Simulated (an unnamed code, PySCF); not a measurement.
### Question
A design asks for atomisation energy 570 to 870 kcal/mol (CCSD(T)/CBS(cc-pVQZ,cc-pV5Z) + [CCSDT(Q) - CCSD(T)]/cc-pVDZ + core + X2C, the unnamed code); mean static polarisability 34 to 50 bohr³ (PBE/def2-TZVPD, PySCF); orbital gap 6.7 to 9 eV (PBE0/def2-TZVPD, PySCF). Which of the computed substances qualify?

### Answer
One answer among several that fit: 

| substance | atomisation energy | mean static polarisability | orbital gap | conditions |
|---|---|---|---|---|
| C3H4 (SMILES C=C=C) | 703.9 kcal/mol | 41.2 bohr³ | 7.98 eV | electronic, to ground-state atoms. No spin-orbit coupling; gas phase, geometry B3LYP-D3(BJ)/def2-TZVP |
| C3H4 (SMILES C#CC) | 705.3 kcal/mol | 37.4 bohr³ | 8.13 eV | electronic, to ground-state atoms. No spin-orbit coupling; gas phase, geometry B3LYP-D3(BJ)/def2-TZVP |

Stability and synthesis are not judged here.
